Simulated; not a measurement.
Question: Each is relaxed and computed with plane-wave PAW r²SCAN. Which is the only one with a gap?
A) YSb, rock salt
B) MgO, rock salt
C) LuP, rock salt
D) MnGe, rock salt

Answer: B, MgO, rock salt. MgO: gap 5.68 eV (direct); MnGe: metal; LuP: metal; YSb: metal. Spin orders computed, not proven ground states: MnGe, rock salt ferromagnetic. Constructed cells (a structure type filled with these elements, in neither database checked): MnGe, rock salt. Standing as an ambient phase not checked: LuP, rock salt; YSb, rock salt. All cells were relaxed under the symmetry of their starts (and spin orders); stability against distortions was not tested throughout. Rows with no word on spin ran without spin polarisation. Scalar-relativistic: spin–orbit coupling is off unless named, which matters more the heavier the elements.

Potentials: the later of the program's two PAW sets.
